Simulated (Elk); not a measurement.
## Compton profiles of CaPb (P4/mmm)

```
CELL_PARAMETERS angstrom
3.56664 0.00000 0.00000
0.00000 3.56664 0.00000
0.00000 0.00000 4.62751
ATOMIC_POSITIONS crystal
Ca 0.00000 0.00000 0.00000
Pb 0.50000 0.50000 0.50000
```

The conventional cell has a = 3.567 Å, b = 3.567 Å, c = 4.628 Å, α = 90.00°, β = 90.00°, γ = 90.00°. Ca (atom 1) has 8 Pb at 3.42 Å and 4 Ca at 3.57 Å as nearest neighbours. Pb (atom 2) has 8 Ca at 3.42 Å and 4 Pb at 3.57 Å as nearest neighbours.

Level of theory, where no other is named: LDA, all-electron APW+lo in Elk 11.2.3 with local patches, scalar-relativistic. k mesh 8×8×6, Fermi-Dirac smearing of 0.054 eV, RKmax 7.5. Cell and positions are as listed in the database, not relaxed. The structure is one entry of a database and needn't be the stable phase.

The momentum density of the 24 electrons in bands (cores left out) is summed up to 8 bohr⁻¹ and integrated over planes: J(p) = ∬ ρ(p) d²p⊥, in electrons a cell per bohr⁻¹, impulse approximation, no correlation correction.

**Question.** What are the directional profiles (Cartesian directions)?

**Answer.** 

```
p (bohr⁻¹)    J[x]   J[z]
      0.00  10.145  9.854
      0.25   9.615  9.495
      0.50   7.846  7.985
      0.75   5.612  5.676
      1.00   4.139  4.197
      1.25   3.425  3.374
      1.50   2.710  2.704
      1.75   2.023  2.074
      2.00   1.531  1.553
      2.25   1.146  1.127
      2.50   0.829  0.808
      2.75   0.552  0.576
      3.00   0.398  0.398
      3.25   0.284  0.281
      3.50   0.199  0.199
      3.75   0.138  0.141
      4.00   0.106  0.105
```

**Question.** How many electrons have |p| along the first direction under 4 bohr⁻¹?

**Answer.** Twice the area under J[x] is 22.79 (the cutoff trims the planes, and the coarse grid in p adds an error of a per cent or so) of 24; the rest lies at higher momentum, in the tails that orthogonality to the cores and any tightly bound shells give, or beyond the cutoff.

Known limits: no spin-orbit coupling on heavy atoms; this read-out of Elk was held against a second program or published values on a few crystals only; momentum cutoff trims the tails of tight shells; anisotropy of a metal carries mesh noise.

The Elk run behind this (2 atoms in its input, one SCF iteration) took 1.8 min of wall time on one thread of Arm Neoverse V2. Launch command: `OMP_NUM_THREADS=1 elk`. The host was shared, so the time is rough.
